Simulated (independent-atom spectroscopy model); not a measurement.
**EuBPd₃: microprobe k-ratios**

Material: EuBPd₃, density 10.834 g/cm³ (from a cell in the Crystallography Open Database). k-ratios are calculated against notional pure-element standards by Monte Carlo with 8000 tracks; absorption is included, secondary fluorescence is not, and H to Be give no line. Absorption of lines under 1 keV comes from tables that are poor there, so their k-ratios are uncertain by tens of per cent; lines near an edge of the matrix are ill-defined too.

Beam 15 keV at normal incidence, take-off angle 52.5°.

| line | mass share (%) | k-ratio | k / mass fraction | escaping fraction | mean depth (nm) |
| --- | --- | --- | --- | --- | --- |
| Eu Lα | 31.5 | 0.289 | 0.92 | 0.94 | 120 |
| B Kα | 2.2 | 0.0234 | 1.04 | 0.26 | 180 |
| Pd Lα | 66.2 | 0.633 | 0.96 | 0.85 | 150 |

Run: 2.1 s of CPU time on 1 thread of Intel(R) Xeon(R) Processor @ 2.60GHz (shared host), peak memory 0.87 GiB. The time includes the standards where they had not yet been cached.
